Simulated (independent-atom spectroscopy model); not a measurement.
# PrBr₃: microprobe k-ratios

Material: PrBr₃, density 5.341 g/cm³ (from a cell in the Crystallography Open Database). k-ratios are calculated against notional pure-element standards by Monte Carlo with 8000 tracks; absorption is included, secondary fluorescence is not, and H to Be give no line.

Beam 25 keV at normal incidence, take-off angle 40°.

| line | mass share (%) | k-ratio | k / mass fraction | escaping fraction | mean depth (nm) |
| --- | --- | --- | --- | --- | --- |
| Pr Lα | 37.0 | 0.352 | 0.95 | 0.84 | 700 |
| Br Lα | 63.0 | 0.342 | 0.54 | 0.29 | 810 |

Run: 1.1 s of CPU time on 1 thread of Intel(R) Xeon(R) Processor @ 2.60GHz (shared host), peak memory 0.87 GiB. The time includes the standards where they had not yet been cached.
